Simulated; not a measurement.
Data:

YHSe (space group P-6m2)

```yaml
crystal:
  lattice:
    - [7.52746, 0.00000, 0.00000]
    - [-1.88186, 3.25948, 0.00000]
    - [3.76373, 0.00000, 3.81456]
  atoms:
    - { symbol: Y, position: [0.00000, 0.00000, 0.00000] }
    - { symbol: Y, position: [0.50000, 0.00000, 0.00000] }
    - { symbol: H, position: [0.16667, 0.66667, 0.00000] }
    - { symbol: H, position: [0.66667, 0.66667, 0.00000] }
    - { symbol: Se, position: [0.08333, 0.33333, 0.50000] }
    - { symbol: Se, position: [0.58333, 0.33333, 0.50000] }
```

The atoms are displaced by Q × the pattern below (from a DFPT mode at L = (0.5, 0.0, 0.5), largest move 1; Q in Å), at fixed cell. (q is in reciprocal vectors of the primitive cell; the cell shown is doubled to hold the pattern.)

| atom | x | y | z |
|---|---|---|---|
| Se5 | -0.500 | 0.866 | 0.000 |
| Se6 | 0.500 | -0.866 | 0.000 |

Atoms not listed stay in place.

Computed with LDA (plane waves to 420 eV, PAW, scalar-relativistic). k mesh 10×10×10 (Γ-centred), Fermi-Dirac smearing 0.05 eV. E stands for the smeared free energy. This structure of YHSe comes from the Materials Project and wasn't matched to a measured cell, so whether it has been observed is unchecked. YHSe is run without spin polarisation. YHSe was relaxed with its symmetry unable to fall. ΔE is measured from the undisplaced structure.

The scan covers Q from -0.180 to 0.180 Å in 13 points.

Q: Which space group does the distorted structure have?

A: Ima2 (No. 46), lowered from P-6m2.

Q: What is the energy change at Q = 0.180 Å?

A: 235.1 meV/cell.

Q: What harmonic wavenumber does the curvature at Q = 0 give?

A: 158 cm⁻¹.

(A displaced cell: forces are minus the slopes of the energy, force constants its curvatures, and phonons follow from these.)
